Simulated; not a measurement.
# A decomposition energy, worked out: InRu3

Method: DFT PBE, scalar-relativistic, plane waves, PAW. Settings: cutoff 420 eV, Γ-centred meshes spaced at most about 0.3 Å⁻¹, and about 0.25 Å⁻¹ or finer for metals (2π included), Gaussian smearing. No spin polarisation.

Formation energies are uncorrected and refer to the elements' standard structures at the same level.

Temperature and zero-point effects are left out.

A trial structure of InRu3 (reached from: random cell; relaxed: space group R-3c (No. 167), a = 7.462 Å, c = 7.913 Å) has a formation energy of 0.408 eV/atom. At its composition the lowest mixture among the elements and 2 reference phases computed alike (others may be missing) consists of these:

| phase | source | ΔE_f (eV/atom) |
| --- | --- | --- |
| Ru (solid) | element | 0.000 |
| In3Ru (P4_2/mnm) | Materials Project | -0.141 |

Problem. Write the balanced decomposition and find its energy per atom, per formula unit and per mole of formula units.

Solution. Balancing In and Ru gives 3 InRu3 → 8 Ru + In3Ru. The left side holds 12 atoms, and the products take 8/12 (Ru) and 4/12 (In3Ru) of them. The mixture therefore lies at 8/12 × (0.000) + 4/12 × (-0.141) = -0.047 eV/atom. The reaction energy is -0.047 − (0.408) = -0.455 eV/atom. Times 4 atoms that is -1.820 eV per InRu3, and times 96.485 it is -176 kJ per mole of InRu3. Decomposition is downhill, so the trial structure is unstable against this mixture.
